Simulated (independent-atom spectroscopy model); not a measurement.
**ZnPPd₅: ion backscattering**

Material: ZnPPd₅, density 10.091 g/cm³ (from a DFT-relaxed cell). Simulated ion backscattering from a thin film (Rutherford cross sections with L'Ecuyer screening, mean atomic weights, no energy loss or resonances); ideal resolution, and atoms about as light as the ion give no peak.

Input settings:

```yaml
task: "rbs"
elements: ["Zn", "P", "Pd"]
counts: [1, 1, 5]
density: 10.091   # g/cm^3
ion: "He"
ion_energy: 2.0   # MeV
scattering_angle: 170   # deg
```

Conditions: 2 MeV ⁴He ions, scattering angle 170°.

```tsv
energy (keV)	assignment	relative intensity	kinematic factor	cross section (b/sr)
1194	P	2.1	0.5970	0.286
1568	Zn	8.5	0.7840	1.17
1722	Pd	100.0	0.8612	2.75
```

Problem. How do the shares of the listed intensity compare with the atomic fractions?

Solution. Pd: 90.4 % of the intensity, 71.4 % of the atoms; Zn: 7.7 % of the intensity, 14.3 % of the atoms; P: 1.9 % of the intensity, 14.3 % of the atoms. The Rutherford cross section grows roughly as Z².
